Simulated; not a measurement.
An unnamed-code run. Input:

Unnamed-code input:
```yaml
crystal:
  lattice:
    - [0.0, 3.3527621645, 3.3527621645]
    - [3.3527621645, 0.0, 3.3527621645]
    - [3.3527621645, 3.3527621645, 0.0]
  atoms:
    - { symbol: K, position: [0.0, 0.0, 0.0] }
    - { symbol: Br, position: [0.5, 0.5, 0.5] }
kpoints:
  mp_grid: { grid: [7, 7, 7] }
  band_path:
    path:
      - [[0.0, 0.0, 0.0], [0.5, 0.0, 0.5], [0.625, 0.25, 0.625]]  # Γ-X-U
      - [[0.375, 0.375, 0.75], [0.0, 0.0, 0.0], [0.5, 0.5, 0.5], [0.5, 0.25, 0.75], [0.5, 0.0, 0.5]]  # K-Γ-L-W-X
      - [VBM, CBM]
    npoints: 18
basis: { xc_grid: 2 }
hamiltonian:
  xc: pbe
  pseudopotentials: { kind: paw }
scf:
  n_extra_bands: 8
  convergence: { dr2_threshold: 0.0000000001 }
  occupations: { method: fixed }
checkpoint: { write: static.run }
output:
  forces: true
  stress: true
  eigenvalues: true
  cutoff_correction: 700 eV
  dos:
    e_range: [-15.0, 12.0]
    de: 0.05
    nscf_kmesh: { grid: [11, 11, 11] }
    projected: { site_lists: { cell: [Br, K] } }
```

Output (shortened):

```
Pseudopotentials: kind: paw
Pseudopotential: K, paw, valence charge 9
Pseudopotential: Br, paw, valence charge 7
Functional definition: PBE
Crystal: 2 atoms, lattice volume = 75.377 Å³
Basis set: ecut = 420 eV, 1459 PW (Γ), exchange–correlation on 64×64×64 points (8 copies of the dense FFT grid, shifted against one another)
Bands: 16, of which v1, the nominal top of the filled ones, is band 8 counted from 1 (7 counted from 0)
Symmetry: 48 space group operations
Space group: Fm-3m (ITA 225), of the structure as read, at distance tolerance 4.2e-5 Å
k-points: 20 of 343
Initial wavefunctions: pseudopotential atomic-orbital guess
Eigensolver: davidson
Functional: x = pbe(κ = 0.804, μ = 0.2195149727645171), c = pbe(β = 0.06672455060314922)
SCF iter   1: F=—  HF=-4324.504054 eV  |F-HF|=—  |Δ(HF+E_count)|=         —  Δρ=1.83e-4  dr2=2.50e-5  ethr=1.77e-3  ⟨swp⟩=5.8  Hψ=1581  notcnv=0  defer=117
all-band conjugate gradients solve this SCF's bands
preconditioner: auto → none
SCF iter   2: F=—  HF=-4324.504020 eV  |F-HF|=—  |Δ(HF+E_count)|=   3.44e-5  Δρ=1.47e-4  dr2=2.06e-5  ethr=1.56e-7  ⟨swp⟩=3.1  Hψ=824  notcnv=0  defer=120
SCF iter   3: F=—  HF=-4324.504035 eV  |F-HF|=—  |Δ(HF+E_count)|=   1.50e-5  Δρ=6.22e-5  dr2=4.43e-6  ethr=1.29e-7  ⟨swp⟩=2.0  Hψ=455  notcnv=0  defer=115
SCF iter   4: F=—  HF=-4324.504033 eV  |F-HF|=—  |Δ(HF+E_count)|=   1.37e-6  Δρ=1.80e-5  dr2=2.20e-7  ethr=2.77e-8  ⟨swp⟩=2.0  Hψ=342  notcnv=0  defer=76
SCF iter   5: F=—  HF=-4324.504033 eV  |F-HF|=—  |Δ(HF+E_count)|=   5.45e-7  Δρ=1.10e-5  dr2=1.43e-7  ethr=1.38e-9  ⟨swp⟩=3.0  Hψ=460  notcnv=0  defer=43
SCF iter   6: F=—  HF=-4324.504033 eV  |F-HF|=—  |Δ(HF+E_count)|=   2.76e-8  Δρ=4.80e-6  dr2=2.69e-8  ethr=8.94e-10  ⟨swp⟩=2.1  Hψ=349  notcnv=0  defer=43
SCF iter   7: F=—  HF=-4324.504033 eV  |F-HF|=—  |Δ(HF+E_count)|=   9.30e-9  Δρ=1.02e-6  dr2=1.20e-9  ethr=1.68e-10  ⟨swp⟩=2.0  Hψ=342  notcnv=0  defer=43
SCF iter   8: F=-4324.504033 eV  HF=-4324.504033 eV  |F-HF|=2.55e-11  |Δ(HF+E_count)|=  3.98e-10  Δρ=1.80e-7  dr2=3.69e-11  ethr=1.00e-12  ⟨swp⟩=9.3  Hψ=2440  notcnv=0
SCF 1 converged in 8 iterations: F = -4324.504033 eV  dr2 = 3.69e-11
NSCF: frozen V_eff on 16 k-points
NSCF: frozen V_eff on 10 k-points
NSCF: frozen V_eff on 2 k-points
NSCF: frozen V_eff on 2 k-points
NSCF: frozen V_eff on 2 k-points
NSCF: frozen V_eff on 2 k-points
NSCF: frozen V_eff on 129 k-points
NSCF: frozen V_eff on 56 k-points
SCF converged after 8 iterations
Free energy (F): -4324.504033 eV
Harris-Foulkes:  -4324.504033 eV  (|F-HF|=2.55e-11)
Internal energy: -4324.504033 eV  (E = F + TS)
E sigma→0 (E₀):  -4324.504033 eV
Estimated correction to a cutoff of 700 eV: -0.000796 eV
Fermi energy:    0.756797 eV
--- Per-component energies (eV) ---
  E_band       = -138.973144
  E_kinetic    = 387.929629
  E_local      = -858.100448  (includes V_loc(G=0)·N_el)
  E_nonlocal   = 82.769823
  E_hartree    = 279.048603
  E_xc         = -400.393191
  E_vxc        = -269.333941  (∫ρ·V_xc dr)
  E_paw        = -3028.361916  (= ΣΔE_a)
  E_vpaw       = -40.335290  (= ΣTr[D̂ρ^β])
  E_aug_tail   = -0.000004  (compensation charges beyond the density's cutoff)
  E_ewald      = -787.396529
  E_smearing   =  0.000000  (= −TS)
  E_closure    = 0.000000  (closes the sum)
  Σ components = -4324.504033   (vs F -4324.504033, Δ=0.00e0)
  [band-id]    e_kinetic+e_local+e_nonlocal+2·e_hartree+e_vxc+e_vpaw+e_augmentation_tail = -138.973025   (vs E_band -138.973144, Δ=1.19e-4)
--- Forces (eV/Å), atoms counted from 1 ---
  atom   1  K      0.00000000     0.00000000     0.00000000
  atom   2  Br     0.00000000     0.00000000     0.00000000
  max |Σ_I F_I| component: 0.0 eV/Å
--- Stress (GPa, compression-positive) ---
       -0.000021       0.000000       0.000000
        0.000000      -0.000021       0.000000
        0.000000       0.000000      -0.000021
  P = ⅓ Tr σ =  0.0000 GPa ( 0.000 kbar)
  The stress holds the Pulay correction. Without it, at fixed plane waves, as pw.x and ABINIT print it: P = -0.0051 GPa
  The stress includes an estimate of the error left by incomplete SCF convergence (largest component -0.0001 GPa).
--- Band table (eV; the first three rows and the last of 20) ---
  k-point 0: bands = ["-27.1231", "-11.4798", "-10.5972", "-10.5972", "-10.5972", "0.7568", "0.7568", "0.7568", "5.0677", "8.3462", "8.3462", "8.3462", "9.1353", "9.1353", "12.2192", "15.3629"]
  k-point 1: bands = ["-27.1223", "-11.5170", "-10.5981", "-10.5981", "-10.5487", "0.4978", "0.6974", "0.6974", "5.5440", "8.2198", "8.5743", "8.5743", "9.3775", "9.3775", "12.8634", "14.0627"]
  k-point 2: bands = ["-27.1205", "-11.5895", "-10.6002", "-10.6002", "-10.4507", "0.0253", "0.5702", "0.5702", "6.5245", "8.2414", "9.1988", "9.1988", "10.0287", "10.0287", "12.3292", "13.0947"]
  k-point 19: bands = ["-27.1176", "-11.4983", "-10.6518", "-10.6324", "-10.5033", "0.1342", "0.1725", "0.3732", "7.7664", "8.4539", "8.8914", "9.6079", "11.0250", "11.0430", "11.7291", "12.0928"]
  band table: 16 of 16 bands, residual norms ≤ 1.0e-3 eV
```

Cost: roughly 11 core-seconds on shared cores.

The PBE relaxation kept the symmetry of its start; phonons on a q-mesh show no instability. Spin–orbit coupling is left out wherever it is not named.

Potentials: the later of the program's two PAW sets.

The unnamed code is a plane-wave DFT program.
